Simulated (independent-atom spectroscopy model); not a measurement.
## X-ray reflectivity of NiO / HfN / NbN / V / Al₂O₃

Simulated: specular X-ray reflectivity by Parratt recursion with Névot-Croce roughness and Henke factors; no beam divergence or background; θ is the grazing angle of incidence, not 2θ. Photon energy 8047.8 eV; layers from the top.

```csv
layer,density (g/cm³),thickness (nm),roughness of its top (nm)
NiO,6.27,21,0.7
HfN,12.54,51.4,0.39
NbN,8.46,2.03,0.68
V,5.53,14.8,0.23
Al₂O₃,3.95,substrate,0.12
```

(θ (°), log₁₀ R): (0.060, 0.00), (0.070, 0.00), (0.080, 0.00), (0.090, 0.00), (0.100, 0.00), (0.110, -0.01), (0.120, -0.01), (0.130, -0.01), (0.140, -0.01), (0.150, -0.01), (0.160, -0.01), (0.170, -0.01), (0.180, -0.01), (0.190, -0.01), (0.200, -0.01), (0.210, -0.01), (0.220, -0.01), (0.230, -0.01), (0.240, -0.01), (0.250, -0.02), (0.260, -0.02), (0.270, -0.02), (0.280, -0.02), (0.290, -0.02), (0.300, -0.03), (0.310, -0.03), (0.320, -0.04), (0.330, -0.05), (0.340, -0.06), (0.350, -0.09), (0.360, -0.16), (0.370, -0.36), (0.380, -0.67), (0.390, -0.39), (0.400, -0.24), (0.410, -0.19), (0.420, -0.20), (0.430, -0.26), (0.440, -0.39), (0.450, -0.66), (0.460, -1.06), (0.470, -1.56), (0.480, -1.70), (0.490, -1.42), (0.500, -1.27), (0.510, -1.26), (0.520, -1.21), (0.530, -1.12), (0.540, -1.15), (0.550, -1.27), (0.560, -1.39), (0.570, -1.42), (0.580, -1.48), (0.590, -1.71), (0.600, -2.16), (0.610, -2.60), (0.620, -2.70), (0.630, -3.11), (0.640, -2.93), (0.650, -2.36)

The reflectivity stays below one half from 0.44° on. Away from its ends the grid shows 3 minima deeper than 0.02 in log₁₀ R, and log₁₀ R is -2.4 at 0.65°.
